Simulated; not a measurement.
TlCl:
```
CELL_PARAMETERS angstrom
      3.83042     0.00000     0.00000
      0.00000     3.83042     0.00000
      0.00000     0.00000     3.83042
ATOMIC_POSITIONS crystal
  Tl 0.00000 0.00000 0.00000
  Cl 0.50000 0.50000 0.50000
```

Relaxed with r²SCAN+D4.

Q: Give the Bader charges and basin volumes of the independent atoms, the unnamed program at the r²SCAN+D4 level (PAW).

A: 

```csv
atom,Bader charge (e),Bader volume (Å³)
Tl1,+0.73,28.0
Cl2,-0.73,28.2
```

Space group Pm-3m (CsCl type). Symmetry was held in the r²SCAN+D4 relaxation. Spin–orbit coupling is left out wherever it is not named.

Potentials: the later of the program's two PAW sets.
